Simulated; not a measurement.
Ru (hcp (Mg type), P6_3/mmc) at seven volumes, DFT-PBEsol with PAW potentials, shape and atoms relaxed at each. One row is withheld.

```tsv
V (Å³/atom)	P (GPa)
12.126	41.04
12.525	?
12.925	11.38
13.325	-0.01
13.724	-9.57
14.124	-17.58
14.524	-24.28
```

### Question
Fit the shown pressures and predict the withheld one.

### Answer
P = (3/2)B₀(x^(7/2) − x^(5/2))[1 + (3/4)(B′ − 4)(x − 1)] with x = (V₀/V)^(2/3). Least squares on the six rows gives V₀ = 13.324 Å³/atom, B₀ = 347 GPa, B′ = 4.82. At V = 12.525, x = 1.0421 and P = 24.91 GPa. The run itself gave 24.93 GPa.

The cell was relaxed with PBEsol under the symmetry of its start; of distortions, only those at the zone centre were tested. The run is not spin-polarised.

Potentials: the earlier of the program's two PAW sets. The files were generated under PBE; for other functionals the program regenerates the frozen cores, and for LDA and PBEsol the local potential too.
